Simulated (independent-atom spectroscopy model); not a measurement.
Model calculation of the angle-resolved photoelectron peak ratio of a uniform film on a substrate, with effective attenuation lengths from TPP-2M inelastic mean free paths (nominal band gaps) corrected for elastic scattering by the single-scattering albedo, Dirac-Hartree-Slater cross sections, magic-angle geometry in the dipole approximation. Angles are from the surface normal. Film ZnO (5.58 g/cm³) on Si (2.33 g/cm³), photon energy 1486.7 eV, peaks Zn 2p3/2 (film) and Si 2s (substrate).

Attenuation lengths: 0.880 nm for the film peak in the film, 2.10 nm for the substrate peak in the film and 2.75 nm in the substrate.

Problem. The model is R = R∞·[1 − exp(−d/(L_f cos θ))]/exp(−d/(L_s cos θ)), with L_f and L_s the lengths of the film and substrate peaks in the film, and R∞ = 5.237 the ratio of the two bulk signals. How thick is the film?

```
emission angle (°)  film/substrate ratio
                 0                  40.2
                10                  41.5
                20                  45.9
                30                  55.4
                40                  75.5
                45                  94.4
                50                   126
                55                   185
```

Solution. d = 4.3 nm. At normal emission 1 − exp(−d/L_f) = 0.992 and exp(−d/L_s) = 0.129, which gives R ≈ 40.2.
